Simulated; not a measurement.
# MgB2: from a starting cell to a relaxed one

The start is a generated cell, MgB2 built in the AFLOW prototype A2B_tP6_136_f_a (C4, as in TiO2). A full variable-cell relaxation at zero pressure is run with PBE (plane waves to 420 eV, PAW, scalar-relativistic). The first steps use a coarse 5×5×8 k-mesh.

Input geometry:
```
CELL_PARAMETERS angstrom
      4.61111     0.00000     0.00000
      0.00000     4.61111     0.00000
      0.00000     0.00000     2.96958
ATOMIC_POSITIONS crystal
  Mg 0.00000 0.00000 0.00000
  Mg 0.50000 0.50000 0.50000
  B  0.30496 0.30496 0.00000
  B  0.80496 0.19504 0.50000
  B  0.19504 0.80496 0.50000
  B  0.69504 0.69504 0.00000
```

```json
{
  "largest_initial_force": "about 1.2 eV/Å, on B3, B4, B5, B6 (atoms numbered as listed)",
  "outcome": "The space group stays P4₂/mnm (No. 136) (the run could not lower it), with 6 atoms in the primitive cell",
  "energy_released": "1.92 eV/atom",
  "volume_change": "+40.4 %, from 10.52 to 14.78 Å³/atom",
  "Shortest distances (start → end)": "The closest pairs of elements (up to four, under 3.6 Å), start → end: B–B 2.54 → 1.58 Å; B–Mg 1.96 → 2.28 Å; Mg–Mg 2.97 → 3.87 Å",
  "band_gap_at_the_end": "no gap (metallic)",
  "optimiser_moves": "24"
}
```

Relaxed structure:

Space group P4₂/mnm (No. 136); a = 4.3332 Å, b = 4.3332 Å, c = 4.7226 Å, α = 90.00°, β = 90.00°, γ = 90.00°

| atom | site | symmetry | x | y | z |
|---|---|---|---|---|---|
| Mg | 2a | m.mm | 0.0000 | 0.0000 | 0.0000 |
| B | 4f | m.2m | 0.3714 | 0.3714 | 0.0000 |

Final values are on a 11×11×10 k-mesh of the relaxed cell. No spin polarisation in the result.

The run could not lose the symmetry of its start: the end is stationary, and may be a saddle point rather than a minimum.

The relaxed structure here is a generated cell of MgB2: the first start was made by placing the elements on the sites of a structure type, and the end was not matched to a known phase here, so it may be hypothetical. Known forms of MgB2 include space group No. 191.
